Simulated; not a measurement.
**The Be–Ga–H system**

Level of theory: DFT PBE, scalar-relativistic, plane waves, PAW. All cells share a 420 eV cutoff and Γ-centred k meshes spaced at most about 0.3 Å⁻¹ (about 0.25 or finer for metals, 2π included). No spin polarisation.

The zero of energy is the elements' standard structures at the same level (H₂ as a molecule); no fitted shifts are applied.

Temperature and zero-point effects are left out. Weakly bound directions are ill-defined at this level, which has no dispersion term (Be3H2 P-3m1, Be2H3 R32, BeH4 P4/mmm). Kohn–Sham gaps at this level usually fall short of measured ones. With hydrogen, zero-point motion can shift formation energies by some tens of meV/atom.

The Crystallography Open Database lists cells of BeH2 in space groups or compositions that no row was matched to. With those missing, distances from the hull are lower bounds, and a phase on this hull needn't be on the true one. The lowest database cell of Ga (-0.001) lies slightly below the reference, and the hull starts from that value.

| phase | lowest structure | reached from | V (Å³/atom) | ΔE_f (eV/atom) | above hull (eV/atom, at least) | gap on mesh (eV) |
| --- | --- | --- | --- | --- | --- | --- |
| Be3Ga2 | Pm-3m (No. 221) | random cell | 15.7 | 0.820 | 0.821 | 0.00 |
| Be4H | P-1 (No. 2) | a relaxed cell, shaken at random and relaxed again | 8.3 | 0.142 | 0.161 | 0.00 |
| Ga2H | Pn-3m (No. 224) | random cell | 15.1 | 0.313 | 0.314 | 0.00 |
| Be3H2 | P-3m1 (No. 164) | ordered vacancies on the anion sites of caesium chloride | 6.8 | 0.227 | 0.265 | 0.00 |
| GaH | P6/mmm (No. 191) | random cell | 11.9 | 0.214 | 0.215 | 0.00 |
| Be2H3 | R32 (No. 155) | Ni3Se2 type (R32) | 8.5 | 0.236 | 0.294 | 0.00 |
| Be4H7 | Cmmm (No. 65) | 3-, 4-connected net, bridging atoms on its edges | 13.6 | 0.231 | 0.292 | 0.00 |
| BeH2 | Cc (No. 9) | a relaxed cell, shaken at random and relaxed again | 10.3 | -0.064 | 0.000 | 5.31 |
| GaH2 | P6_3/mmc (No. 194) | 4-connected net, bridging atoms on its edges | 21.4 | 0.266 | 0.267 | 0.08 |
| GaH3 | P6/mmm (No. 191) | 6-connected net, bridging atoms on its edges | 11.5 | 0.250 | 0.251 | 0.00 |
| BeH4 | P4/mmm (No. 123) | random cell | 6.1 | 0.537 | 0.575 | 0.00 |

On the hull of the phases computed: BeH2. Invented structures that reach it: BeH2.

Be4H in this cell would release 161 meV/atom by parting into 70.0 % Be + 30.0 % BeH2 (shares of atoms). GaH in this cell would release 215 meV/atom by parting into 50.0 % Ga + 50.0 % H₂ gas (shares of atoms). GaH3 in this cell would release 251 meV/atom by parting into 25.0 % Ga + 75.0 % H₂ gas (shares of atoms). Some candidate types were left out of the draw beforehand, so a known form may be missing.
